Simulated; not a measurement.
An input:

Input:
```yaml
crystal:
  lattice:
    - [4.2184375803, 0.0, 0.0]
    - [-2.1092187902, 3.6532741088, 0.0]
    - [0.0, 0.0, 5.1581298922]
  atoms:
    - { symbol: Al, position: [0.0, 0.0, 0.0] }
    - { symbol: Al, position: [0.3333333333, 0.6666666667, 0.6458019792] }
    - { symbol: Al, position: [0.6666666667, 0.3333333333, 0.3541980208] }
    - { symbol: Pd, position: [0.3333333333, 0.6666666667, 0.1567884187] }
    - { symbol: Pd, position: [0.6666666667, 0.3333333333, 0.8432115813] }
kpoints:
  mp_grid: { grid: [11, 11, 8] }
  band_path:
    path:
      - [[0.0, 0.0, 0.0], [0.5, 0.0, 0.0], [0.3333333333, 0.3333333333, 0.0], [0.0, 0.0, 0.0], [0.0, 0.0, 0.5], [0.5, 0.0, 0.5], [0.3333333333, 0.3333333333, 0.5], [0.0, 0.0, 0.5]]  # Γ-M-K-Γ-A-L-H-A
      - [[0.5, 0.0, 0.5], [0.5, 0.0, 0.0]]  # L-M
      - [[0.3333333333, 0.3333333333, 0.5], [0.3333333333, 0.3333333333, 0.0]]  # H-K
    npoints: 12
hamiltonian:
  xc: r2scan
  pseudopotentials: { kind: paw }
scf:
  n_extra_bands: 10
  convergence: { dr2_threshold: 0.0000000001 }
  occupations: { method: gaussian, width: 0.1 }
checkpoint: { write: metal.run }
output:
  forces: true
  stress: true
  eigenvalues: true
  cutoff_correction: 700 eV
  dos:
    e_range: [-15.0, 12.0]
    de: 0.05
    nscf_kmesh: { grid: [17, 17, 12] }
    projected: { site_lists: { cell: [Al, Pd] } }
```

How many symmetry operations and irreducible k-points will the run report?

12 operations, 110 of 968 k-points.

With a cutoff of 500 eV, how many plane waves at Γ?

2029.

It took very roughly 100 core-seconds on shared server cores.

Space group P-3m1 (La2O3 or Ni2Al3 type). The workflow started from a Materials Project entry (that database holds measured and hypothetical structures alike); the Crystallography Open Database copy checked does not list it. Whether it is the stable phase at ambient conditions was not checked. The cell was relaxed with r²SCAN under the symmetry of its start; whether a distortion lowers the energy is not shown. No spin polarisation was allowed.

Potentials: the later of the program's two PAW sets.

The program is a plane-wave DFT code.
